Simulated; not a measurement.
# Is this Pb5Au stable against decomposition?

Computed with DFT PBE, scalar-relativistic, plane waves, PAW. All cells share a 420 eV cutoff and Γ-centred k meshes spaced at most about 0.3 Å⁻¹ (about 0.25 or finer for metals, 2π included). No spin polarisation.

Formation energies are uncorrected and refer to the elements' standard structures at the same level.

These are static total energies at zero pressure. Spin–orbit coupling, which can matter for Au and Pb, is left out.

The competitors are the elements and 4 reference phases of this chemical system (from databases or known types: Pb2Au, Pb3Au, PbAu2, PbAu3), relaxed at the same level; other known phases may be missing.

The candidate was reached from: random cell.

```cif
data_structure
_symmetry_space_group_name_H-M 'P 1'
_symmetry_Int_Tables_number 1
_cell_length_a 6.1487
_cell_length_b 6.1487
_cell_length_c 6.0042
_cell_angle_alpha 90.000
_cell_angle_beta 90.000
_cell_angle_gamma 90.000
_cell_volume 227.00
loop_
_atom_site_label
_atom_site_type_symbol
_atom_site_fract_x
_atom_site_fract_y
_atom_site_fract_z
_atom_site_occupancy
Pb1 Pb 0.00000 0.00000 0.50000 1
Pb2 Pb 0.50000 0.00000 0.50000 1
Pb3 Pb 0.00000 0.50000 0.50000 1
Pb4 Pb 0.50000 0.50000 0.24810 1
Pb5 Pb 0.50000 0.50000 0.75190 1
Au1 Au 0.00000 0.00000 0.00000 1
```

Problem. Into what would it decompose?

Solution. Its formation energy is 0.435 eV/atom. The lowest competing mixture at this composition is this:

```json
{"phase": "Pb", "space group": "-", "source": "element", "share of atoms": "0.5000", "ΔE_f (eV/atom)": "-0.0066"}
{"phase": "Pb2Au", "space group": "I4/mcm (No. 140)", "source": "COD", "share of atoms": "0.5000", "ΔE_f (eV/atom)": "-0.089"}
```

The lowest database cell of Pb (-0.0066) lies slightly below the reference, hence the non-zero entry.

The mixture lies at -0.048 eV/atom, and the candidate lies 0.48 eV/atom above it. The candidate matches no cell in the subsets of the Crystallography Open Database and the Materials Project at hand. The margin is far too high for a likely synthesis.
